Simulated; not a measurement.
KNbO3:
```yaml
crystal:
  lattice:
    - [3.95354, 0.00000, 0.00000]
    - [0.00000, 3.95354, 0.00000]
    - [0.00000, 0.00000, 3.95354]
  atoms:
    - { symbol: K, position: [0.00000, 0.00000, 0.00000] }
    - { symbol: Nb, position: [0.50000, 0.50000, 0.50000] }
    - { symbol: O, position: [0.00000, 0.50000, 0.50000] }
    - { symbol: O, position: [0.50000, 0.50000, 0.00000] }
    - { symbol: O, position: [0.50000, 0.00000, 0.50000] }
```

Relaxed with LDA. Special points in fractions of this cell's reciprocal vectors: Γ (0.000, 0.000, 0.000); X (0.000, 0.500, 0.000); M (0.500, 0.500, 0.000); R (0.500, 0.500, 0.500).

Question: List the band energies nearest the valence-band maximum at these points for the unnamed program at the LDA level (PAW).

Answer: In eV from the valence-band maximum; about four levels below and three above (degenerate sets whole), none deeper than 8.9 eV; points with the same levels are listed once.

```json
[
 {"k": "Γ", "below": "-1.14 -1.14 -1.14 -0.65 -0.65 -0.65", "above": "1.55 1.55 1.55"},
 {"k": "X", "below": "-2.20 -2.20 -1.65 -0.85 -0.85", "above": "1.69 4.38 4.38"},
 {"k": "M", "below": "-1.48 -1.48 -1.43 -0.04", "above": "4.41 4.41 5.51"},
 {"k": "R", "below": "-4.02 -4.02 -4.02 0.00 0.00 0.00", "above": "5.65 5.65 5.65"}
]
```

Space group Pm-3m (cubic perovskite). This is a known high-temperature phase of the composition, computed here at zero pressure and temperature. Symmetry was held in the LDA relaxation. At this level the phase is dynamically unstable (imaginary phonons). No spin polarisation was allowed. Scalar-relativistic: spin–orbit coupling is off unless named, which matters more the heavier the elements.

Potentials: the later of the program's two PAW sets.
